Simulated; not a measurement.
YIn (CsCl type, Pm-3m) is relaxed with plane-wave PAW PBE. What lattice parameters of the conventional cell result?

a = 3.768 Å.

The workflow started from an entry of the Crystallography Open Database (COD). Its standing as an ambient phase is unchecked. Symmetry was held in the PBE relaxation; whether a distortion lowers the energy is not shown. No spin polarisation was allowed.

Potentials: the later of the program's two PAW sets.
